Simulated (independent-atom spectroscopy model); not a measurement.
## Ca₃Mn₂O₇: X-ray fluorescence

Material: Ca₃Mn₂O₇, density 4.269 g/cm³ (from a cell in the Crystallography Open Database). Calculated with the Sherman equation for a thick sample under monochromatic light: primary fluorescence only, ideal detector. Only a fixed set of main lines is modelled (Kα, Kβ; from Sc Lℓ, Lη, Lα, Lβ1-4,6,15, Lγ1-3; from Gd Mα and Mβ, which are rough), and Siegbahn partners within 80 eV are merged at their weighted mean. Lines under 1 keV or 0.3 % are left out.

Conditions: 12 keV photons, incidence 30°, take-off 60° from the surface.

```
energy (keV)  assignment  relative intensity  depth (μm)
       3.690    Ca Kα1,2                34.2         7.6
       4.013    Ca Kβ1,3                 5.0         8.8
       5.895    Mn Kα1,2               100.0         7.8
       6.490    Mn Kβ1,3                15.8         9.2
```

The depth is the 1/e sampling depth of each line in this geometry.

Q: How do the shares of the listed intensity compare with the atomic fractions?

A: Mn: 74.7 % of the intensity, 16.7 % of the atoms; Ca: 25.3 % of the intensity, 25.0 % of the atoms. Excitation, fluorescence yield and absorption in the matrix differ from line to line. No peak is listed for O (not excited, outside the range or under the cut).
